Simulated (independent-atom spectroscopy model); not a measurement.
**Electron backscattering and penetration of Sr₄ZnCuW₂O₁₂**

Material: Sr₄ZnCuW₂O₁₂, density 6.602 g/cm³ (from a DFT-relaxed cell). Monte Carlo simulation with 6000 electron tracks, free-atom Dirac elastic cross sections and the Joy-Luo stopping power; no straggling, secondaries or channelling.

Beam tilt 0° from the normal.

```tsv
beam (keV)	backscatter coefficient	mean exit energy / beam energy	depth holding 99 % of tracks (nm)	median deposition depth (nm)	radius holding 90 % of exits (nm)
10	0.33	0.71	460	140	250
25	0.34	0.71	2000	620	1100
50	0.36	0.71	6400	1900	3600
```

Run: 2.9 s of CPU time on 1 thread of Intel(R) Xeon(R) Processor @ 2.60GHz (shared host), peak memory 0.87 GiB.
